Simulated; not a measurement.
CdO:
```yaml
crystal:
  lattice:
    - [0.00000, 2.35402, 2.35402]
    - [2.35402, 0.00000, 2.35402]
    - [2.35402, 2.35402, 0.00000]
  atoms:
    - { symbol: Cd, position: [0.00000, 0.00000, 0.00000] }
    - { symbol: O, position: [0.50000, 0.50000, 0.50000] }
```

Relaxed with r²SCAN.

**Question.** List the phonon frequencies at the special points (DFPT on a 5×5×5 q-mesh, Fourier-interpolated; r²SCAN (plane waves, PAW)).

**Answer.** In cm⁻¹; no LO–TO term at Γ, as the run had none.

```csv
q,frequencies
Γ,0 0 0 263 263 263
X,97 97 155 324 324 391
U,104 144 148 289 380 380
K,104 144 148 289 380 380
L,109 109 205 224 224 442
W,135 135 137 336 366 366
```

Space group Fm-3m (rock salt). The r²SCAN relaxation kept the symmetry of its start; phonons on a q-mesh show no instability.

Potentials: the earlier of the program's two PAW sets.
